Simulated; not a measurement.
# Formation energy of CsCl-type RaS

Computed with an electronic-structure code (plane waves, PAW, 600 eV cutoff): r²SCAN, scalar-relativistic, no spin polarisation, 6×6×6 k-mesh, Gaussian smearing of 0.05 eV; PAW files: the program's generated set soft_2.

This is a trial structure: the heavier alkaline earths' oxides and chalcogenides take the rock-salt structure.

Symmetry: Pm-3m, No. 221, cubic system. The conventional cell has a = 3.941 Å, b = 3.941 Å, c = 3.941 Å, α = 90.00°, β = 90.00°, γ = 90.00°. Ra (site symmetry m-3m) is surrounded by 8 S at 3.41 Å. S (site symmetry m-3m) has 8 Ra at 3.41 Å as nearest neighbours. (Neighbours are counted to 15 % beyond the shortest distance.)

The elements were computed in their standard states with the same datasets, cutoff and functional (metals past bismuth relaxed, though not below 94.5 % of their measured volumes, the rest of the way estimated from pressure and bulk modulus). Absolute energies hang on the potentials; compare differences alone.

Energy of the relaxed cell (2 atoms, smearing extrapolated to zero): -16277.467 eV. Elements, in eV/atom: Ra -15367.428, S -905.817.

Q: What is the formation energy?

A: [-16277.467 − (1 × -15367.428 + 1 × -905.817)] / 2 = -2.11 eV/atom, or -204 kJ per mole of atoms.

The value is for 0 K, without zero-point energy. Uncorrected semilocal values for oxides, chalcogenides and halides often miss by tenths of an eV an atom. A negative value shows stability against the elements alone, not against other compounds or structures.

Bader charges against formal ones: Ra +1.48 (+2), S −1.48 (−2). The cations give up 74 % of the formal charge; Bader charges stay under formal ones because the anions' density reaches into the cations' basins.

Formal charges Ra²⁺, S²⁻ balance and leave closed shells on every ion, so a band insulator is expected, and the gap is 2.32 eV.

Semilocal functionals underestimate band gaps, commonly by a third or more. Spin–orbit coupling, which matters for such heavy elements, is left out.

Cost: 6 of the runs behind this (r2SCAN single point; inputs of 2 atoms) took 12 to 34 s of wall time each (median 14 s), on 2 threads (processor not recorded). The program was a development build.
